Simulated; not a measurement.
A starting guess for TeMo:

```xyz
2
Lattice="3.4079 0.0000 0.0000 0.0000 3.4079 0.0000 0.0000 0.0000 3.4079" Properties=species:S:1:pos:R:3 pbc="T T T"
Mo     0.0000     0.0000     0.0000
Te     1.7040     1.7040     1.7040
```

What pressure does the unnamed program at the PBE level (PAW) find here?

-8.6 GPa.

Cell and atoms are relaxed under the start's symmetry. What changes?

The volume shrinks by 6.2 % and the energy changes by -35 meV/atom; space group Pm-3m. Structure at the end of this first relaxation, on a coarse k-mesh:
```xyz
2
Lattice="3.3364 0.0000 0.0000 0.0000 3.3364 0.0000 0.0000 0.0000 3.3364" Properties=species:S:1:pos:R:3 pbc="T T T"
Mo     0.0000     0.0000     0.0000
Te     1.6682     1.6682     1.6682
```

The start of the workflow was typed in or built on a structure type; neither database checked (COD, Materials Project) lists it. Its standing as an ambient phase is unchecked. Symmetry was held in the PBE relaxation; whether a distortion lowers the energy is not shown. No spin polarisation was allowed. Its formation energy is positive at this level, so the cell may be metastable or incomplete. Spin–orbit coupling is left out wherever it is not named.

Potentials: the later of the program's two PAW sets.
